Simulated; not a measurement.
Phonons of a relaxed structure of MgB2 by density-functional perturbation theory (low response-accuracy setting, no LO–TO term) at Γ and zone-boundary points with q components 0 or ½ of the primitive reciprocal vectors. Level of theory: PBE (plane waves to 420 eV, PAW, scalar-relativistic). Γ-centred k-mesh 18×18×14, Fermi–Dirac smearing 0.05 eV. The values are rounded to 5 cm⁻¹; in metals and narrow-gap cells they move by 10 % and more with mesh and smearing.

```
CELL_PARAMETERS angstrom
      3.07437     0.00000     0.00000
     -1.53718     2.66248     0.00000
      0.00000     0.00000     3.52747
ATOMIC_POSITIONS crystal
  Mg 0.00000 0.00000 0.00000
  B  0.66667 0.33333 0.50000
  B  0.33333 0.66667 0.50000
```

Space group P6/mmm (No. 191), AFLOW prototype AB2_hP3_191_a_d (C32, as in AlB2).

| q | wavenumbers (cm⁻¹; i marks imaginary) |
|---|---|
| Γ | 0 (×3), 330 (×2), 395, 585 (×2), 685 |
| M (½, 0, 0) | 250, 260, 335, 420, 460, 490, 720, 725, 755 |
| A (0, 0, ½) | 225 (×2), 230 (×2), 320, 385, 530 (×2), 635 |
| L (½, 0, ½) | 255, 270, 310, 460, 485, 520, 735, 750, 755 |

Task: What do these wavenumbers say about the structure?

Result: No instability shows at these points (nothing beyond 15i cm⁻¹, the threshold used here). Other wavevectors were not sampled, so this does not prove stability.

No spin polarisation in the result.

The first start was generated by placing the elements on the sites of a structure type. A measured structure of MgB2 has the same space group, P6/mmm (No. 191); the sites were not compared with it.
